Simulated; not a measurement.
**Calculated with an electronic-structure code: TlGaSe$_{2}$, vacancy hop by nudged elastic band**

input.yaml:

```yaml
crystal:
  lattice:
    - [0.0, -8.0e-07, 12.748894]
    - [3.999799, -3.9997992, 3.18722325]
    - [3.999799, 3.9997992, -3.18722325]
  atoms:
    - { symbol: Tl, position: [0.12468967, 0.00181387, 0.00432585] }
    - { symbol: Tl, position: [0.37557837, -0.00335918, -0.00259303] }
    - { symbol: Ga, position: [0.37380996, 0.5006191, 0.5002159] }
    - { symbol: Ga, position: [0.12431986, 0.50118688, 0.49403661] }
    - { symbol: Se, position: [0.32935162, 0.49616981, 0.81602038] }
    - { symbol: Se, position: [0.07611712, 0.19116995, 0.50302124] }
    - { symbol: Se, position: [0.42186498, 0.81411215, 0.49882855] }
    - { symbol: Tl, position: [0.62768021, 0.0018409, -0.00063057] }
    - { symbol: Tl, position: [0.87399671, 0.00280957, -0.00288901] }
    - { symbol: Ga, position: [0.87163645, 0.51153412, 0.49490206] }
    - { symbol: Ga, position: [0.62264698, 0.50559181, 0.50050407] }
    - { symbol: Se, position: [0.82949534, 0.49873159, 0.81022064] }
    - { symbol: Se, position: [0.57777437, 0.18599645, 0.49571848] }
    - { symbol: Se, position: [0.67178844, 0.49671376, 0.18629776] }
    - { symbol: Se, position: [0.92293435, 0.81218509, 0.50326784] }
kpoints:
  mp_grid: { grid: [2, 3, 3] }
magnetization:
  spin_polarized: false
scf:
  occupations: { method: fermi_dirac, width: 0.1 }
hamiltonian:
  pseudopotentials: { kind: paw }
  xc: pbe
basis:
  ecutwfc: 420
neb:
  images: 3
  relax_end_points: true
  climbing: true
  f_tol: 0.1
  max_iterations: 40
  order_check: false
  final_atoms:
    - { symbol: Tl, position: [0.12468967, 0.00181387, 0.00432585] }
    - { symbol: Tl, position: [0.37557837, -0.00335918, -0.00259303] }
    - { symbol: Ga, position: [0.37380996, 0.5006191, 0.5002159] }
    - { symbol: Ga, position: [0.12431986, 0.50118688, 0.49403661] }
    - { symbol: Se, position: [0.32935162, 0.49616981, 0.81602038] }
    - { symbol: Se, position: [0.17195842, 0.49855231, 0.18688814] }
    - { symbol: Se, position: [0.42186498, 0.81411215, 0.49882855] }
    - { symbol: Tl, position: [0.62768021, 0.0018409, -0.00063057] }
    - { symbol: Tl, position: [0.87399671, 0.00280957, -0.00288901] }
    - { symbol: Ga, position: [0.87163645, 0.51153412, 0.49490206] }
    - { symbol: Ga, position: [0.62264698, 0.50559181, 0.50050407] }
    - { symbol: Se, position: [0.82949534, 0.49873159, 0.81022064] }
    - { symbol: Se, position: [0.57777437, 0.18599645, 0.49571848] }
    - { symbol: Se, position: [0.67178844, 0.49671376, 0.18629776] }
    - { symbol: Se, position: [0.92293435, 0.81218509, 0.50326784] }
```

The command:

```bash
dft run input.yaml --threads 4 --pin off --max-ram 8192MiB --backend cpu --events-out ev --progress --plain --runs-dir out
```

Origin of the cell: a database entry, scaled a little.

The cell is 2×1×1 cells of TlGaSe2 with one Se taken out; atom 6 (Se) hops into the empty site, 4.06 Å away before the end points are relaxed. All atoms were shaken by about 0.02 Å first.

Output (shortened):

```
Warning: neb: disabling space-group detection — the band's intermediate images generally break the endpoint symmetry, so no spatial operation reduces the k-mesh or symmetrises the density, ex […]
Pseudopotentials: kind: paw
Pseudopotential: Tl, paw, valence charge 13, recommended cutoff 420 eV (normal), Tl.paw
Pseudopotential: Ga, paw, valence charge 13, recommended cutoff 420 eV (normal), Ga.paw
Pseudopotential: Se, paw, valence charge 16, recommended cutoff 420 eV (normal), Se.paw
Functional definition: PBE
  exchange = pbe_x(kappa = kappa, mu = beta*pi^2/3)
  correlation = pbe_c(beta = beta)
parallel-image band execution: 2 concurrent image workers
NEB image 0
Crystal: 15 atoms, lattice volume = 407.924 Å³
Basis set: ecut = 420 eV, 7977 PW (Γ), exchange–correlation on 180×90×90 points (8 copies of the dense FFT grid, shifted against one another)
[… 9 lines left out …]
Initial density: superposition of atomic densities (neutral atoms: chi_scale 0, normalization atom), corrected by the library's trained network
Functional: x = pbe(κ = 0.804, μ = 0.219515), c = pbe(β = 0.066725)
SCF iter   1: F=—  HF=-99198.069567 eV  Δρ=2.29e-3  dr2=7.80e-2
SCF iter   2: F=—  HF=-99198.063005 eV  Δρ=1.54e-3  dr2=3.22e-2  defer=60
SCF iter   3: F=—  HF=-99198.057459 eV  Δρ=7.60e-4  dr2=1.06e-2  defer=60
[… 2 lines left out …]
SCF iter   6: F=—  HF=-99198.055177 eV  Δρ=3.93e-5  dr2=1.18e-5  defer=60
SCF iter   7: F=—  HF=-99198.055155 eV  Δρ=1.22e-5  dr2=7.63e-7  defer=10
SCF iter   8: F=-99198.055156 eV  HF=-99198.055156 eV  Δρ=4.51e-6  dr2=9.06e-8
NEB iter   1: max|band force component| = 1.625e2 eV/Å  barrier→ = 40.3462 eV  barrier← = 40.3460 eV  Δτ_max = 0.2000 Å  (59 SCF iters)
NEB iter   2: max|band force component| = 4.381e1 eV/Å  barrier→ = 11.8423 eV  barrier← = 11.8421 eV  Δτ_max = 0.2000 Å  (30 SCF iters)
NEB iter   3: max|band force component| = 2.657e1 eV/Å  barrier→ = 7.6905 eV  barrier← = 7.6903 eV  Δτ_max = 0.2000 Å  (29 SCF iters)
NEB iter   4: max|band force component| = 1.052e1 eV/Å  barrier→ = 4.0264 eV  barrier← = 4.0263 eV  Δτ_max = 0.1974 Å  (29 SCF iters)
NEB iter   5: max|band force component| = 4.735e0 eV/Å  barrier→ = 2.9032 eV  barrier← = 2.9030 eV  Δτ_max = 0.2000 Å  (28 SCF iters)
NEB iter   6: max|band force component| = 1.160e0 eV/Å  barrier→ = 2.4205 eV  barrier← = 2.4203 eV  Δτ_max = 0.1924 Å  (28 SCF iters)
NEB iter   7: max|band force component| = 6.798e-1 eV/Å  barrier→ = 2.1888 eV  barrier← = 2.1887 eV  Δτ_max = 0.1949 Å  (26 SCF iters)
NEB iter   8: max|band force component| = 1.658e0 eV/Å  barrier→ = 2.1641 eV  barrier← = 2.1639 eV  Δτ_max = 0.0996 Å  (27 SCF iters)
NEB iter   9: max|band force component| = 9.180e-1 eV/Å  barrier→ = 1.9294 eV  barrier← = 1.9292 eV  Δτ_max = 0.2000 Å  (25 SCF iters)
NEB iter  10: max|band force component| = 4.352e-1 eV/Å  barrier→ = 1.7101 eV  barrier← = 1.7099 eV  CI = image 2  Δτ_max = 0.1886 Å  (26 SCF iters)
[… 7 lines left out …]
NEB iter  18: max|band force component| = 3.074e-1 eV/Å  barrier→ = 1.5932 eV  barrier← = 1.5930 eV  CI = image 2  Δτ_max = 0.2000 Å  (24 SCF iters)
NEB iter  19: max|band force component| = 2.149e-1 eV/Å  barrier→ = 1.5258 eV  barrier← = 1.5257 eV  CI = image 2  Δτ_max = 0.2000 Å  (27 SCF iters)
NEB iter  20: max|band force component| = 2.927e-1 eV/Å  barrier→ = 1.5653 eV  barrier← = 1.5651 eV  CI = image 2  Δτ_max = 0.1003 Å  (26 SCF iters)
NEB iter  21: max|band force component| = 2.050e-1 eV/Å  barrier→ = 1.5350 eV  barrier← = 1.5348 eV  CI = image 2  Δτ_max = 0.2000 Å  (24 SCF iters)
NEB iter  22: max|band force component| = 2.109e-1 eV/Å  barrier→ = 1.5519 eV  barrier← = 1.5517 eV  CI = image 2  Δτ_max = 0.1006 Å  (27 SCF iters)
NEB iter  23: max|band force component| = 1.948e-1 eV/Å  barrier→ = 1.5205 eV  barrier← = 1.5203 eV  CI = image 2  Δτ_max = 0.1019 Å  (25 SCF iters)
NEB iter  24: max|band force component| = 1.641e-1 eV/Å  barrier→ = 1.4904 eV  barrier← = 1.4902 eV  CI = image 2  Δτ_max = 0.0999 Å  (26 SCF iters)
NEB iter  25: max|band force component| = 1.399e-1 eV/Å  barrier→ = 1.4646 eV  barrier← = 1.4644 eV  CI = image 2  Δτ_max = 0.0992 Å  (24 SCF iters)
NEB iter  26: max|band force component| = 1.262e-1 eV/Å  barrier→ = 1.4338 eV  barrier← = 1.4336 eV  CI = image 2  Δτ_max = 0.1017 Å  (24 SCF iters)
NEB iter  27: max|band force component| = 9.351e-2 eV/Å  barrier→ = 1.4184 eV  barrier← = 1.4182 eV  CI = image 2  Δτ_max = 0.0000 Å  (24 SCF iters)
--- NEB band (5 images, 27 band iterations, 740 SCF iterations, 115 more in tests of the images' electronic states and relaxations of end points) ---
  forward barrier  = 1.418362 eV
  backward barrier = 1.418189 eV
  lagrangian_above_aufbau_ev (what the smearing adds, to first order; not taken off the barriers): saddle image -0.030481 eV, end points -0.000855 and -0.000815 eV
  climbing image's point = of an order that was not read
  energies are F+E_penalty+E_count in eV, relative to image 0
  image     s (Å)  Δ vs image 0  max|band force component| (eV/Å)
      0    0.0000      0.000000                                 —
      1    2.1235      0.066063                          9.351e-2
  *   2    4.2459      1.418362                          8.621e-2
      3    6.5353      1.273374                          5.212e-2
      4    8.8248      0.000173                                 —
```

The converged band:

```tsv
image	path over all atoms (Å)	ΔF (eV)	Se x	y	z (Å)
0	0.00	0.000	2.64	1.24	0.14
1	2.12	0.066	2.54	1.36	-0.05
2	4.25	1.418	2.21	0.95	0.77
3	6.54	1.273	2.47	-0.06	2.43
4	8.82	0.000	2.64	-1.26	3.06
```

Relaxed start, forces in eV/Å:

```xyz
15
Lattice="0.000 0.000 12.749 4.000 -4.000 3.187 4.000 4.000 -3.187" Properties=species:S:1:pos:R:3:forces:R:3 pbc="T T T" image=0
Tl   -0.165   -0.049    1.607   -0.006    0.003    0.001
Tl    0.057    0.009    4.747    0.004    0.000   -0.003
Ga    4.005   -0.016    4.488   -0.018   -0.006   -0.004
Ga    3.904   -0.018    1.915    0.010    0.005    0.011
Se    5.529    1.533    3.117   -0.002   -0.008   -0.007
Se    2.642    1.239    0.137    0.006   -0.001   -0.008
Se    5.330   -1.267    6.214   -0.004    0.012   -0.001
Tl    0.085   -0.027    7.947   -0.001    0.001    0.007
Tl   -0.063   -0.134   11.165    0.009   -0.004    0.000
Ga    3.956   -0.037   11.253   -0.001    0.003   -0.006
Ga    4.033   -0.019    7.893    0.009    0.005    0.001
Se    5.284    1.269    9.612   -0.001   -0.001   -0.001
Se    2.751    1.303    6.243    0.011   -0.002   -0.001
Se    2.723   -1.316    9.550   -0.014   -0.006    0.007
Se    5.199   -1.333   12.950   -0.004    0.000    0.003
```

Highest image (2), forces in eV/Å:

```xyz
15
Lattice="0.000 0.000 12.749 4.000 -4.000 3.187 4.000 4.000 -3.187" Properties=species:S:1:pos:R:3:forces:R:3 pbc="T T T" image=2
Tl   -0.144   -0.865    1.926    0.023   -0.017    0.007
Tl    0.450   -0.114    4.947   -0.008   -0.026   -0.019
Ga    4.842    0.758    5.278   -0.034   -0.018   -0.014
Ga    4.220    0.033    1.444   -0.001   -0.009    0.080
Se    5.579    1.156    3.006    0.046    0.024    0.018
Se    2.215    0.951    0.774   -0.053    0.097   -0.082
Se    5.222   -1.346    6.402    0.012   -0.015    0.009
Tl   -0.309    0.155    7.999    0.022    0.000   -0.022
Tl   -0.039   -0.216   11.338   -0.055    0.075    0.031
Ga    3.605   -0.002   11.267    0.010   -0.036    0.013
Ga    3.859   -0.136    7.994    0.013    0.008   -0.013
Se    5.306    1.175    9.453   -0.018   -0.013    0.022
Se    2.733    1.375    6.359    0.005   -0.021   -0.014
Se    2.414   -1.516    9.429   -0.017    0.026    0.012
Se    5.299   -1.517   12.825    0.055   -0.077   -0.029
```

Relaxed end, forces in eV/Å:

```xyz
15
Lattice="0.000 0.000 12.749 4.000 -4.000 3.187 4.000 4.000 -3.187" Properties=species:S:1:pos:R:3:forces:R:3 pbc="T T T" image=4
Tl   -0.201    0.000    1.592   -0.002   -0.002    0.000
Tl   -0.026    0.145    4.774    0.001   -0.004   -0.002
Ga    3.958    0.017    4.691    0.000    0.004   -0.005
Ga    3.883    0.019    1.274    0.019   -0.016   -0.004
Se    5.193    1.318    2.992   -0.005    0.000    0.000
Se    2.643   -1.258    3.059   -0.002    0.003    0.002
Se    5.285   -1.282    6.333    0.004    0.003    0.002
Tl    0.065   -0.017    7.991    0.000    0.005    0.000
Tl    0.084    0.010   11.204    0.000   -0.003   -0.004
Ga    4.006   -0.010   11.450   -0.014    0.013    0.002
Ga    4.031    0.008    8.047   -0.001   -0.007    0.009
Se    5.326    1.250    9.733    0.006   -0.001   -0.004
Se    2.722    1.302    6.390   -0.006    0.004    0.000
Se    2.748   -1.315    9.699    0.003   -0.003   -0.004
Se    5.519   -1.545   12.818   -0.003    0.004    0.009
```

Barrier of this path: 1.42 eV forwards, 1.42 eV backwards, after 27 band iterations.

Caveats: no spin-orbit coupling, though heavy elements are present; the k mesh is coarse if the cell is a metal; a small cell with a neutral vacancy and no spin, whose shape can make like sites unlike; the cell is held at a rescaled volume, and strain moves barriers; the hop was drawn among near neighbours and need not be the easiest path; few images and a loose tolerance, and neither the top nor the ends were tested for their order; another atom moves far along the path.

It ran for 28 min on 4 threads of Intel(R) Xeon(R) Platinum 8488C (Sapphire Rapids), with other jobs on the host, peak memory 2.6 GiB, from the program's own first density.
